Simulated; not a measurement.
Input and command of a plane-wave DFT calculation:

```yaml
crystal:
  lattice:
    - [0.0, 3.7446138725, 4.1178230362]
    - [2.207309557, 0.0, 4.1178230362]
    - [2.207309557, 3.7446138725, 0.0]
  atoms:
    - { symbol: Al, position: [0.0789481736, 0.4210518264, 0.0789481736] }
    - { symbol: Al, position: [0.4210518264, 0.0789481736, 0.4210518264] }
    - { symbol: Al, position: [0.1710518264, 0.8289481736, 0.1710518264] }
    - { symbol: Al, position: [0.8289481736, 0.1710518264, 0.8289481736] }
    - { symbol: Si, position: [0.75, 0.75, 0.75] }
    - { symbol: Si, position: [0.5, 0.5, 0.5] }
basis:
  ecutwfc: 420
kpoints:
  mp_grid: { grid: [6, 6, 6] }
hamiltonian:
  xc: pbesol
scf:
  occupations: { method: gaussian, width: 0.1 }
output:
  forces: true
  stress: true
  eigenvalues: true
relax:
  adjacent_minimum: "off"
  f_tol: 0.05
  max_steps: 60
  cell: { stress_tol: 0.5 }
```

```bash
dft run input.yaml --threads 1 --pin off --max-ram 2560MiB --backend cpu --events-out ev --progress --plain --runs-dir out
```

Processor: Intel(R) Xeon(R) Platinum 8259CL CPU @ 2.50GHz (Skylake/Cascade Lake), 1 thread, on a host shared with other jobs.

Question: How long does it run, and how much memory does it take?

Answer: About 49 s on 1 thread of Intel(R) Xeon(R) Platinum 8259CL CPU @ 2.50GHz (Skylake/Cascade Lake), on a shared host, peak memory 0.45 GiB. It solves 16 bands at 46 k points (the mesh reduced by symmetry) with about 1819 plane waves (on the last cell), in 35 SCF iterations over 8 ionic steps.
